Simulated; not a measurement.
SnS$_{2}$ (CdI2 type)

```yaml
crystal:
  lattice:
    - [3.66069, 0.00000, 0.00000]
    - [-1.83035, 3.17025, 0.00000]
    - [0.00000, 0.00000, 5.96515]
  atoms:
    - { symbol: Sn, position: [0.00000, 0.00000, 0.00000] }
    - { symbol: S, position: [0.33333, 0.66667, 0.24552] }
    - { symbol: S, position: [0.66667, 0.33333, 0.75448] }
```

Two coordinates are scanned: the volume, and the ratio of the stretch along z (the conventional c axis) to the stretch across it. Atoms keep their fractional coordinates.

Level of theory: r2SCAN+rVV10 (plane waves to 500 eV, PAW, scalar-relativistic). k mesh 10×10×6 (Γ-centred), Fermi-Dirac smearing 0.05 eV. The energy includes the smearing's −TS. As the atoms are clamped, bonds stretch with the cell, which overstates energies and stresses. SnS2 was relaxed with its symmetry unable to fall. The zero of ΔE is the relaxed starting cell.

```
ΔE (kJ/mol of atoms)  V/V₀ = 0.920  V/V₀ = 0.960  V/V₀ = 1.000  V/V₀ = 1.040  V/V₀ = 1.080
--------------------  ------------  ------------  ------------  ------------  ------------
(c/a)/(c/a)₀ = 0.960          4.62    (withheld)    (withheld)          1.60          4.09
(c/a)/(c/a)₀ = 0.980          4.37          1.08          0.15          1.09          3.51
(c/a)/(c/a)₀ = 1.000          4.40          1.02          0.00          0.87          3.23
(c/a)/(c/a)₀ = 1.020          4.72          1.24          0.15          0.95          3.26
(c/a)/(c/a)₀ = 1.040          5.33          1.77          0.61          1.34          3.59
```

Problem. Fill in the missing entries.

Solution. 
- (c/a)/(c/a)₀ = 0.960, V/V₀ = 0.960: 1.44
- (c/a)/(c/a)₀ = 0.960, V/V₀ = 1.000: 0.59

(Under strain, the slope of the energy per volume gives the stress and its curvature an elastic modulus.)
